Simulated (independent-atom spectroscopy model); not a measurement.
Simulated: refractive index n = 1 − δ + i β from Henke atomic scattering factors, independent atoms; the tables cover 30 eV to 30 keV.

The intended calculation: CrWO₄, density 7.847 g/cm³, photon energy 17479.3 eV.

Task: This was typed. What does the program do?

```yaml
formula: Cr4WO
density: 7.847   # g/cm3
photon_energy: 17479.3   # eV
```

Result: It runs and returns δ = 4.669e-06, β = 2.409e-07. The atom counts were typed in reverse order, Cr₄WO for CrWO₄. The sound input gives δ = 4.611e-06 and β = 2.627e-07.
